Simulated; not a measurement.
## H started in the widest void in zincblende BAs, 65 atoms, charge 0

Theory: DFT, r2SCAN, PAW, plane waves.

Input file:

```yaml
crystal:
  lattice:
    - [9.535764, 0.000000, 0.000000]
    - [0.000000, 9.535764, 0.000000]
    - [0.000000, 0.000000, 9.535764]
  atoms:
    - { symbol: B, position: [0.000088, 0.999788, 0.999893] }
    - { symbol: B, position: [0.000075, 0.999787, 0.499911] }
    - { symbol: B, position: [0.000026, 0.499809, 0.000150] }
    - { symbol: B, position: [0.000025, 0.499856, 0.499705] }
    - { symbol: B, position: [0.500100, 0.999740, 0.000148] }
    - { symbol: B, position: [0.500121, 0.999766, 0.499706] }
    - { symbol: B, position: [0.499984, 0.499672, 0.001622], spin: 0.091 }
    - { symbol: B, position: [0.500188, 0.499925, 0.497856], spin: 0.091 }
    - { symbol: B, position: [0.250133, 0.249840, 0.999949] }
    - { symbol: B, position: [0.249278, 0.248986, 0.499118] }
    - { symbol: B, position: [0.248895, 0.750659, 0.000790] }
    - { symbol: B, position: [0.250133, 0.749837, 0.499956] }
    - { symbol: B, position: [0.750965, 0.248581, 0.000801] }
    - { symbol: B, position: [0.750129, 0.249841, 0.499962] }
    - { symbol: B, position: [0.750089, 0.749788, 0.999912] }
    - { symbol: B, position: [0.750945, 0.750641, 0.498740] }
    - { symbol: B, position: [0.250095, 0.999787, 0.249887] }
    - { symbol: B, position: [0.249840, 0.999777, 0.749959] }
    - { symbol: B, position: [0.249837, 0.499861, 0.249886] }
    - { symbol: B, position: [0.247995, 0.499909, 0.749986], spin: 0.091 }
    - { symbol: B, position: [0.750037, 0.999802, 0.249933] }
    - { symbol: B, position: [0.750333, 0.999739, 0.749915] }
    - { symbol: B, position: [0.750322, 0.499817, 0.249850] }
    - { symbol: B, position: [0.751719, 0.499703, 0.749815], spin: 0.091 }
    - { symbol: B, position: [0.000088, 0.249833, 0.249912] }
    - { symbol: B, position: [0.000038, 0.249566, 0.749990] }
    - { symbol: B, position: [0.000075, 0.749746, 0.249931] }
    - { symbol: B, position: [0.000027, 0.750075, 0.749927] }
    - { symbol: B, position: [0.500124, 0.249574, 0.249901] }
    - { symbol: B, position: [0.500193, 0.247788, 0.750031], spin: 0.091 }
    - { symbol: B, position: [0.500093, 0.750075, 0.249857] }
    - { symbol: B, position: [0.499966, 0.751499, 0.749794], spin: 0.091 }
    - { symbol: As, position: [0.125303, 0.125019, 0.125131] }
    - { symbol: As, position: [0.125168, 0.124901, 0.625270] }
    - { symbol: As, position: [0.125096, 0.625192, 0.125263] }
    - { symbol: As, position: [0.124730, 0.625314, 0.624998] }
    - { symbol: As, position: [0.625462, 0.124812, 0.125278] }
    - { symbol: As, position: [0.625583, 0.124461, 0.624997] }
    - { symbol: As, position: [0.625498, 0.625231, 0.125460] }
    - { symbol: As, position: [0.625497, 0.625244, 0.624643], spin: 0.091 }
    - { symbol: As, position: [0.375105, 0.374823, 0.125719] }
    - { symbol: As, position: [0.375229, 0.374962, 0.625037], spin: 0.091 }
    - { symbol: As, position: [0.375327, 0.875104, 0.125203] }
    - { symbol: As, position: [0.375100, 0.875579, 0.624956] }
    - { symbol: As, position: [0.875403, 0.375042, 0.125228] }
    - { symbol: As, position: [0.875853, 0.374827, 0.624971] }
    - { symbol: As, position: [0.875344, 0.875044, 0.125184] }
    - { symbol: As, position: [0.875391, 0.875110, 0.625139] }
    - { symbol: As, position: [0.375440, 0.124882, 0.375025] }
    - { symbol: As, position: [0.375172, 0.124455, 0.875419] }
    - { symbol: As, position: [0.375174, 0.625308, 0.374563] }
    - { symbol: As, position: [0.374828, 0.625202, 0.875314], spin: 0.091 }
    - { symbol: As, position: [0.875316, 0.125024, 0.375130] }
    - { symbol: As, position: [0.875435, 0.124788, 0.875312] }
    - { symbol: As, position: [0.875424, 0.625175, 0.374939] }
    - { symbol: As, position: [0.875630, 0.625218, 0.875317] }
    - { symbol: As, position: [0.125190, 0.375167, 0.375042] }
    - { symbol: As, position: [0.124744, 0.374880, 0.875421] }
    - { symbol: As, position: [0.125320, 0.875011, 0.375126] }
    - { symbol: As, position: [0.125121, 0.875145, 0.875321] }
    - { symbol: As, position: [0.625599, 0.374881, 0.374578] }
    - { symbol: As, position: [0.625545, 0.374508, 0.875389], spin: 0.091 }
    - { symbol: As, position: [0.625478, 0.875146, 0.374963] }
    - { symbol: As, position: [0.625511, 0.875313, 0.875331] }
    - { symbol: H, position: [0.500873, 0.500886, 0.750989], spin: 0.091 }
  symmetry: { detect: false }
kpoints:
  mp_grid: { grid: [1, 1, 1], shift: [0.25, 0.25, 0.25] }
hamiltonian:
  xc: r2scan
magnetization:
  spin_polarized: true
scf:
  occupations: { method: fermi_dirac, width: 0.01 }
output:
  forces: true
  eigenvalues: true
  populations: true
  eigenstates: { kpoints: [[0.25, 0.25, 0.25]], e_range: [-6.0, 6.0], localisation: true }
```

Launch command:

```sh
dft run in.yaml --threads 4 --pin off --max-ram 42750MiB --runs-dir r --events-out ev --progress --plain --backend cuda --devices 0, --max-vram 37GiB
```

The program printed, less machine lines and repeats, with […] for rows cut from tables:

```
Pseudopotentials: kind: paw
Functional definition: r2SCAN
  parameter k0 = 0.174
  parameter k1 = 0.065
  parameter a1 = 4.9479
  exchange = r2scan_x(k0 = k0, k1 = k1, a1 = a1)
  correlation = r2scan_c
Crystal: 65 atoms, lattice volume = 867.095 Å³
Basis set: ecut = 500 eV, 22119 PW (Γ), exchange–correlation on 288×288×288 points (64 copies of the dense FFT grid, shifted against one another)
Bands: 355, of which v1, the nominal top of the filled ones, is band 289 counted from 1 (288 counted from 0)
Symmetry: 1 space group operations
k-points: 1
Non-local potential: B, projectors of the file, l = 0: 2, l = 1: 2, l = 2: 1
Non-local potential: As, projectors of the file, l = 0: 2, l = 1: 2, l = 2: 3, l = 3: 1
Non-local potential: H, projectors of the file, l = 0: 2, l = 1: 1
PAW form: soft (Blöchl's): semilocal exchange-correlation on the pseudo side does not see the compensation charge
PAW frozen core: B, regenerated for the run's functional (the file was generated under x = pbe(κ = 0.804, μ = 0.2195149727645171), c = pbe(β = 0.06672455060314922))
PAW frozen core: As, regenerated for the run's functional (the file was generated under x = pbe(κ = 0.804, μ = 0.2195149727645171), c = pbe(β = 0.06672455060314922))
PAW one-centre angular grid: B, 302 points (default); XC on 160 Gauss nodes
PAW one-centre angular grid: As, 590 points (default); XC on 160 Gauss nodes
PAW one-centre angular grid: H, 302 points (default); XC on 160 Gauss nodes
Initial density: superposition of atomic densities (chi_scale 0.1, normalization cell)
Starting moments: Σ|m| = 1.001 μB on 11 of 65 sites
Initial wavefunctions: pseudopotential atomic-orbital guess
Functional: x = r2scan, c = r2scan; τ floored in thin density (d = 2e-4 eV/Å³)
SCF iter   1: F=—  HF=-160704.759607 eV  |F-HF|=—  |Δ(HF+E_count)|=         —  Δρ=3.52e-2 (↑3.52e-2 ↓3.48e-2)  dr2=4.91e1  dr2_τ=1.33e0  dr2_m=1.42e-1  M=1.000 μB ∫|m|=1.040 μB  β_m=0.30  ethr=3.10e-3  ⟨swp⟩=6.0  Hψ=2502  notcnv=0  defer=50
preconditioner: auto → Resta (q_TF=auto, 2.549 Å⁻¹)  ε∞=4.2  [insulator: Δε(μ)=0.199 eV  Ē_g=11.327 eV  σ=0.010 eV  W_gap=1.00  n_scr=250 (ndim 8)  ℏωp=20.2 eV  f_vac=0.000  D(μ)=0.01/eV (n_scr^D=0)  ε∞_Penn≈4.2]
spin=Collinear: Resta preconditioning applied to the charge; magnetization (m = ρ↑ − ρ↓) channel mixes plain (no charge-response kernel on spin).
SCF iter   2: F=—  HF=-160698.759516 eV  |F-HF|=—  |Δ(HF+E_count)|=    6.00e0  Δρ=2.45e-2 (↑2.45e-2 ↓2.41e-2)  dr2=2.25e1  dr2_τ=1.85e-2  dr2_m=8.97e-2  M=1.000 μB ∫|m|=1.070 μB  β_m=0.30  ethr=3.10e-3  ⟨swp⟩=2.0  Hψ=950  notcnv=0  defer=120  κ⁻¹=1.0e0(r=1)
SCF iter   3: F=—  HF=-160695.541973 eV  |F-HF|=—  |Δ(HF+E_count)|=    3.22e0  Δρ=7.86e-3 (↑7.86e-3 ↓7.56e-3)  dr2=1.84e0  dr2_τ=2.61e-2  dr2_m=5.03e-2  M=1.000 μB ∫|m|=1.086 μB  β_m=0.30  ethr=3.10e-3  ⟨swp⟩=3.0  Hψ=873  notcnv=0  defer=120  κ⁻¹=4.3e-3(r=2)
SCF iter   4: F=—  HF=-160695.862959 eV  |F-HF|=—  |Δ(HF+E_count)|=   3.21e-1  Δρ=3.45e-3 (↑3.36e-3 ↓3.45e-3)  dr2=2.88e-1  dr2_τ=1.98e-3  dr2_m=2.98e-2  M=1.000 μB ∫|m|=1.108 μB  β_m=0.30  ethr=3.18e-4  ⟨swp⟩=3.0  Hψ=819  notcnv=0  defer=120  κ⁻¹=3.6e-4(r=3)
SCF iter   5: F=—  HF=-160695.839808 eV  |F-HF|=—  |Δ(HF+E_count)|=   2.32e-2  Δρ=1.88e-3 (↑1.71e-3 ↓1.88e-3)  dr2=2.35e-2  dr2_τ=9.07e-4  dr2_m=1.87e-2  M=1.000 μB ∫|m|=1.129 μB  β_m=0.30  ethr=4.99e-5  ⟨swp⟩=3.0  Hψ=873  notcnv=0  defer=120  κ⁻¹=3.6e-5(r=4)
SCF iter   6: F=—  HF=-160695.856424 eV  |F-HF|=—  |Δ(HF+E_count)|=   1.66e-2  Δρ=1.32e-3 (↑1.25e-3 ↓1.32e-3)  dr2=3.27e-3  dr2_τ=1.50e-4  dr2_m=1.20e-2  M=1.000 μB ∫|m|=1.146 μB  β_m=0.30  ethr=4.08e-6  ⟨swp⟩=3.5  Hψ=1311  notcnv=0  defer=120  κ⁻¹=4.9e-6(r=5)
SCF iter   7: F=—  HF=-160695.864362 eV  |F-HF|=—  |Δ(HF+E_count)|=   7.94e-3  Δρ=1.00e-3 (↑9.72e-4 ↓1.00e-3)  dr2=3.09e-4  dr2_τ=9.25e-5  dr2_m=7.71e-3  M=1.000 μB ∫|m|=1.162 μB  β_m=1.20  ethr=5.67e-7  ⟨swp⟩=3.5  Hψ=1335  notcnv=0  defer=120
Mixer restart at iter 7: flushing history
spin-set hold released at iteration 7 (site moments contracting): the magnetisation degrees of freedom join the quasi-Newton model from the next iteration; the mixer history was flushed
SCF iter   8: F=—  HF=-160695.886892 eV  |F-HF|=—  |Δ(HF+E_count)|=   2.25e-2  Δρ=3.38e-4 (↑1.65e-4 ↓3.38e-4)  dr2=1.53e-3  dr2_τ=7.97e-6  dr2_m=3.83e-4  M=1.000 μB ∫|m|=1.222 μB  β_m=1.20  ethr=5.35e-8  ⟨swp⟩=5.0  Hψ=1790  notcnv=0  defer=120  κ⁻¹=1.0e0(r=1)
SCF iter   9: F=—  HF=-160695.888568 eV  |F-HF|=—  |Δ(HF+E_count)|=   1.68e-3  Δρ=1.71e-4 (↑1.09e-4 ↓1.71e-4)  dr2=1.11e-3  dr2_τ=1.16e-6  dr2_m=2.82e-5  M=1.000 μB ∫|m|=1.238 μB  β_m=1.20  ethr=5.35e-8  ⟨swp⟩=3.0  Hψ=1486  notcnv=0  defer=120  κ⁻¹=3.5e-2(r=2)
SCF iter  10: F=—  HF=-160695.889654 eV  |F-HF|=—  |Δ(HF+E_count)|=   1.09e-3  Δρ=8.07e-5 (↑7.44e-5 ↓8.07e-5)  dr2=2.26e-4  dr2_τ=5.39e-7  dr2_m=7.91e-6  M=1.000 μB ∫|m|=1.245 μB  β_m=1.20  ethr=5.35e-8  ⟨swp⟩=3.0  Hψ=1458  notcnv=0  defer=120  κ⁻¹=1.8e-2(r=3)
SCF iter  11: F=—  HF=-160695.889956 eV  |F-HF|=—  |Δ(HF+E_count)|=   3.03e-4  Δρ=4.14e-5 (↑4.14e-5 ↓3.96e-5)  dr2=4.04e-5  dr2_τ=3.55e-7  dr2_m=5.40e-7  M=1.000 μB ∫|m|=1.244 μB  β_m=1.20  ethr=3.92e-8  ⟨swp⟩=2.5  Hψ=921  notcnv=0  defer=120  κ⁻¹=1.5e-3(r=4)
SCF iter  12: F=—  HF=-160695.891060 eV  |F-HF|=—  |Δ(HF+E_count)|=   1.10e-3  Δρ=1.73e-5 (↑1.73e-5 ↓1.65e-5)  dr2=4.12e-6  dr2_τ=7.21e-8  dr2_m=2.64e-7  M=1.000 μB ∫|m|=1.241 μB  β_m=1.20  ethr=7.01e-9  ⟨swp⟩=2.5  Hψ=1009  notcnv=0  defer=120  κ⁻¹=3.1e-4(r=5)
SCF iter  13: F=—  HF=-160695.891064 eV  |F-HF|=—  |Δ(HF+E_count)|=   4.00e-6  Δρ=9.13e-6 (↑8.41e-6 ↓9.13e-6)  dr2=1.16e-6  dr2_τ=1.73e-8  dr2_m=3.93e-8  M=1.000 μB ∫|m|=1.242 μB  β_m=1.20  ethr=7.13e-10  ⟨swp⟩=2.0  Hψ=847  notcnv=0  defer=120  κ⁻¹=9.5e-5(r=6)
SCF iter  14: F=—  HF=-160695.891066 eV  |F-HF|=—  |Δ(HF+E_count)|=   2.37e-6  Δρ=3.81e-6 (↑3.09e-6 ↓3.81e-6)  dr2=2.24e-7  dr2_τ=2.15e-9  dr2_m=7.36e-9  M=1.000 μB ∫|m|=1.242 μB  β_m=1.20  ethr=2.01e-10  ⟨swp⟩=3.0  Hψ=1169  notcnv=0  defer=120  κ⁻¹=1.9e-5(r=7)
SCF iter  15: F=—  HF=-160695.891067 eV  |F-HF|=—  |Δ(HF+E_count)|=   4.50e-7  Δρ=1.33e-6 (↑1.32e-6 ↓1.33e-6)  dr2=3.43e-8  dr2_τ=3.17e-10  dr2_m=2.52e-9  M=1.000 μB ∫|m|=1.242 μB  β_m=1.20  ethr=1.73e-11  ⟨swp⟩=12.0  Hψ=3060  notcnv=0  κ⁻¹=3.3e-6(r=8)
SCF iter  16: F=-160695.891067 eV  HF=-160695.891067 eV  |F-HF|=4.42e-9  |Δ(HF+E_count)|=   4.99e-8  Δρ=6.30e-7 (↑6.20e-7 ↓6.30e-7)  dr2=9.88e-9  dr2_τ=7.41e-11  dr2_m=2.30e-10  M=1.000 μB ∫|m|=1.242 μB  ethr=5.95e-12  ⟨swp⟩=3.0  Hψ=1552  notcnv=0
SCF 1 converged in 16 iterations: F = -160695.891067 eV  dr2 = 9.88e-9
  greatest PAW one-centre occupation: 0.999 electrons in one spin orbital (limit 2), on the As atom at site 51 (counted from 0), in its partial waves of l = 2
this state was not tested for a lower state beside it, because the mixer in use, unlike msr1, does not test its closes by its own steps (another_mixer; see scf.mixing.algorithm and scf.lower_state_search)
NSCF: frozen V_eff on 1 k-points
SCF converged after 16 iterations
Magnetization: 1.0000 μB (289.0000 up, 288.0000 down)
Absolute magnetization: 1.2512 μB (∫|ρ↑−ρ↓|, with the PAW one-centre terms)
Spin contamination: 0.0083 ħ² per cell (⟨S²⟩ above its minimum at these occupations)
Per-site moments (μB) at R_I (Å): [(0.0017919984552490756, 0.8498896262008301), (0.0019146593400724797, 0.8506967381094082), (0.0027678007040771845, 0.8502114524126397), (0.0016031884630045305, 0.8504238840690996), (0.002756480256179219, 0.8502023699694671), (0.0015970077100857163, 0.8504031131260924), (0.017609414412195507, 0.8489634478154201), (0.021002459295089135, 0.8486759700357887), (0.00175
Free energy (F): -160695.891067 eV
Harris-Foulkes:  -160695.891067 eV  (|F-HF|=4.42e-9)
Internal energy: -160695.891067 eV  (E = F + TS)
E sigma→0 (E₀):  -160695.891067 eV
Fermi energy:    11.211076 eV
--- Per-component energies (eV) ---
  E_band       = -7064.989009
  E_kinetic    = 4875.908097
  E_local      = -54011.553345  (includes V_loc(G=0)·N_el)
  E_nonlocal   = -21040.896940
  E_hartree    = 30037.392303
  E_xc         = -3394.675276
  E_vxc        = -4039.568547  (∫ρ·V_xc dr)
  E_paw        = -61734.335035  (= ΣΔE_a)
  E_vpaw       = 6875.345901  (= ΣTr[D̂ρ^β])
  E_aug_tail   = -0.000604  (compensation charges beyond the density's cutoff)
  E_vtau       = 200.990519  (kinetic-family band-sum trace: ∫τ·v_τ [+ j·A + Jᵃ·Aᵃ] dr)
  E_ewald      = -55380.503073
  E_core_change = -47.227194  (= ΣΔE_core)
  E_smearing   = -0.000000  (= −TS)
  E_closure    = -0.000000  (closes the sum)
  Σ components = -160695.891067   (vs F -160695.891067, Δ=0.00e0)
--- Forces (eV/Å), atoms counted from 1 ---
  atom   1  B      0.00516064     0.00411030     0.00404890
  atom   2  B      0.00662677     0.00548067     0.01203805
  atom   3  B      0.00282307     0.00587710     0.00691757
  atom   4  B      0.00678923     0.00483622     0.00436611
  atom   5  B      0.00629278     0.00153791     0.00686356
  atom   6  B      0.00799098     0.00351856     0.00394598
  atom   7  B      0.00499062     0.00537895     0.02867445
  atom   8  B      0.00249674    -0.00053786    -0.01251759
  atom   9  B      0.00414837     0.00391234     0.00576499
  atom  10  B      0.02637768     0.02610673     0.02533365
  atom  11  B      0.03474931    -0.01453284    -0.01498952
  atom  12  B      0.00398690     0.00392645     0.00420324
  atom  13  B     -0.01344394     0.03478223    -0.01391801
  atom  14  B      0.00502934     0.00371778     0.00419464
  atom  15  B      0.00520163     0.00418897     0.00483766
  atom  16  B     -0.01275015    -0.01167471     0.03249687
  atom  17  B      0.01264445     0.00549591     0.00676444
  atom  18  B      0.00577311     0.00369995     0.00841095
  atom  19  B      0.00623505     0.00559648     0.00519186
  atom  20  B     -0.00998520    -0.00046607     0.00377129
  atom  21  B      0.00606778     0.00368416     0.00405189
  atom  22  B      0.00515738     0.00147114     0.00629766
  atom  23  B      0.00716031     0.00423978     0.00307947
  atom  24  B      0.03297335     0.00334690     0.00560783
  atom  25  B      0.00589707     0.01017593     0.00596857
  atom  26  B      0.00529560     0.00415973     0.00507389
  atom  27  B      0.00597112     0.00577145     0.00391721
  atom  28  B      0.00310322     0.00418659     0.00565764
  atom  29  B      0.00760175     0.00321441     0.00448490
  atom  30  B      0.00184131    -0.01503789     0.00091614
  atom  31  B      0.00655945     0.00410755     0.00305749
  atom  32  B      0.00611924     0.02839761     0.00619073
  atom  33  As    -0.00490452    -0.00312998    -0.00223518
  atom  34  As    -0.00396204    -0.00367864    -0.01323846
  atom  35  As    -0.00664938    -0.01010229    -0.00274236
  atom  36  As    -0.00020995    -0.00690904    -0.00660959
  atom  37  As    -0.00864955    -0.00634745    -0.00285044
  atom  38  As    -0.00925639     0.00284360    -0.00334795
  atom  39  As    -0.00919783    -0.00961899    -0.00433423
  atom  40  As     0.03678893     0.03487878    -0.04042031
  atom  41  As    -0.00246474    -0.00082204    -0.01090371
  atom  42  As    -0.05113611    -0.05211107    -0.04810034
  atom  43  As    -0.01158144    -0.00106436    -0.00102861
  atom  44  As    -0.00224542    -0.00744707    -0.00305881
  atom  45  As    -0.00372721    -0.01170305    -0.00321266
  atom  46  As    -0.01125359    -0.00065895    -0.00245681
  atom  47  As    -0.00772809    -0.00447615    -0.00528644
  atom  48  As    -0.00220313    -0.00235969    -0.01069106
  atom  49  As    -0.01532791    -0.00251815    -0.00523664
  atom  50  As    -0.00525713     0.00341758    -0.01118262
  atom  51  As    -0.00643851    -0.00732590     0.00084661
  atom  52  As    -0.04286962     0.03721300     0.04012675
  atom  53  As    -0.00425243    -0.00414336    -0.00490002
  atom  54  As    -0.00292657    -0.00477184    -0.00830753
  atom  55  As    -0.00318539    -0.00839211    -0.00597315
  atom  56  As    -0.00576738    -0.00866080    -0.00813788
  atom  57  As    -0.00574615    -0.01435348    -0.00557268
  atom  58  As     0.00116460    -0.00534079    -0.00946888
  atom  59  As    -0.00704585    -0.00235270    -0.00447173
  atom  60  As    -0.00855433    -0.00161031    -0.01066728
  atom  61  As    -0.01026679    -0.00414923     0.00117969
  atom  62  As     0.03366144    -0.03937743     0.03464520
  atom  63  As    -0.01039932    -0.00195682    -0.00799838
  atom  64  As    -0.00943265     0.00024363    -0.00966180
  atom  65  H     -0.00386843    -0.00585946    -0.00539335
  max |Σ_I F_I| component: 2.79e-5 eV/Å
--- Band table (eV) ---
  k-point 0 ↑: bands = ["-25.5171", "-25.4975", "-25.4975", "-25.4886", "-25.4860", "-25.4859", "-25.4855", "-25.4853", "-25.4844", "-25.4844", "-25.4835", "-25.4833", "-25.4832", "-25.4830", "-25.4826", "-25.4824", "-25.4819", "-25.4816", "-25.4815", "-25.4812", "-25.4811", "-25.4808", "-25.4807", "-25.4795", "-25.4794", "-25.4778", "-25.4777", "-25.4777", "-25.4774", "-25.4773", "-25.4771", "-25 …
  k-point 0 ↓: bands = ["-25.5089", "-25.4968", "-25.4967", "-25.4869", "-25.4851", "-25.4850", "-25.4849", "-25.4841", "-25.4841", "-25.4835", "-25.4828", "-25.4826", "-25.4826", "-25.4817", "-25.4813", "-25.4813", "-25.4810", "-25.4810", "-25.4808", "-25.4805", "-25.4790", "-25.4790", "-25.4787", "-25.4782", "-25.4781", "-25.4770", "-25.4769", "-25.4768", "-25.4766", "-25.4761", "-25.4760", "-25 …
--- Löwdin populations: 65 sites ---
  site symbol       q [e]    m [muB]
     0      B      3.5817     0.0040
     1      B      3.5798     0.0020
     2      B      3.5818     0.0054
     3      B      3.5818     0.0036
     4      B      3.5818     0.0054
     5      B      3.5818     0.0035
     6      B      3.5722     0.0264
     7      B      3.5743     0.0337
     8      B      3.5815     0.0033
     9      B      3.5854     0.0638
    10      B      3.5903     0.0641
    11      B      3.5815     0.0033
    12      B      3.5904     0.0630
    13      B      3.5815     0.0033
    14      B      3.5814     0.0020
    15      B      3.5904     0.0632
    16      B      3.5798     0.0020
    17      B      3.5818     0.0035
    18      B      3.5818     0.0035
    19      B      3.5742     0.0341
    20      B      3.5817     0.0039
    21      B      3.5818     0.0054
    22      B      3.5818     0.0054
    23      B      3.5723     0.0261
    24      B      3.5798     0.0020
    25      B      3.5818     0.0036
    26      B      3.5817     0.0040
    27      B      3.5818     0.0054
    28      B      3.5818     0.0036
    29      B      3.5742     0.0337
    30      B      3.5818     0.0054
    31      B      3.5724     0.0264
    32     As     14.3780    -0.0008
    33     As     14.3758     0.0001
    34     As     14.3749    -0.0012
    35     As     14.3750     0.0004
    36     As     14.3749    -0.0011
    37     As     14.3751     0.0004
    38     As     14.3754     0.0014
    39     As     14.3881    -0.0239
    40     As     14.3757     0.0022
    41     As     14.3859    -0.0319
    42     As     14.3761     0.0003
    43     As     14.3756     0.0022
    44     As     14.3762     0.0004
    45     As     14.3758     0.0022
    46     As     14.3783     0.0001
    47     As     14.3762     0.0003
    48     As     14.3758     0.0001
    49     As     14.3751     0.0004
    50     As     14.3750     0.0004
    51     As     14.3885    -0.0243
    52     As     14.3780    -0.0008
    53     As     14.3749    -0.0011
    54     As     14.3748    -0.0011
    55     As     14.3755     0.0013
    56     As     14.3758     0.0001
    57     As     14.3750     0.0004
    58     As     14.3780    -0.0008
    59     As     14.3749    -0.0012
    60     As     14.3751     0.0004
    61     As     14.3883    -0.0238
    62     As     14.3749    -0.0011
    63     As     14.3754     0.0014
    64      H      0.9932     0.5509
  spilling = 0.002335 (of n_electrons = 577.000000)
```

Total energies depend on the potentials used, so only differences within one code and one set of settings carry meaning.

The atoms are those of an earlier PBEsol relaxation. One k point and one spin start were run, so the state needn't be the lowest, and an added charge can sit in a band of the host.

Time: 9.7 s of wall time on one NVIDIA H100 with 4 processor threads, on a host shared with other runs; peak host memory 2.7 GiB.
